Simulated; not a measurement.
Li:
```
CELL_PARAMETERS angstrom
      0.00000     2.09123     2.09123
      2.09123     0.00000     2.09123
      2.09123     2.09123     0.00000
ATOMIC_POSITIONS crystal
  Li 0.00000 0.00000 0.00000
```

Relaxed with PBE+D3(BJ). Special points in fractions of this cell's reciprocal vectors: Γ (0.000, 0.000, 0.000); X (0.500, 0.000, 0.500); U (0.625, 0.250, 0.625); K (0.375, 0.375, 0.750); L (0.500, 0.500, 0.500); W (0.500, 0.250, 0.750).

List the band energies nearest the Fermi level at these points for plane-wave PAW PBE+D3(BJ).

In eV from the Fermi level; about four levels below and three above (degenerate sets whole), none deeper than 8.9 eV; … stands for higher levels left out; points with the same levels are listed once.

| k | below | above |
|---|---|---|
| Γ | -3.69 | … |
| X | – | 1.62 … |
| U | – | 2.68 … |
| L | -0.05 | … |
| W | – | … |

Space group Fm-3m (fcc (Cu type)). The first step of the workflow began from a Materials Project structure, measured or hypothetical; the Crystallography Open Database files this formula in space group No. 225, but the cells were not matched. It is not the phase usual at ambient conditions (space group No. 229). The cell was relaxed with PBE+D3(BJ) under the symmetry of its start; whether a distortion lowers the energy is not shown. The pairwise dispersion correction was not fitted to metals.

Potentials: the later of the program's two PAW sets.
